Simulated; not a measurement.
Task: CdTe (wurtzite, space group No. 186) is relaxed with PBE in a plane-wave PAW code. What lattice parameters of the conventional cell result?

Result: a = 4.675 Å, c = 7.665 Å.

Task: Is it a metal or does it have a gap at this level?

Result: A gap of 0.62 eV, direct.

Space group P6_3mc (wurtzite). The first step of the workflow began from a Materials Project structure, measured or hypothetical; the Crystallography Open Database copy checked does not list it. It is not the phase usual at ambient conditions (space group No. 216). Symmetry was held in the PBE relaxation; its stability against distortions is not shown here. Spin–orbit coupling is left out wherever it is not named.

Potentials: the later of the program's two PAW sets.
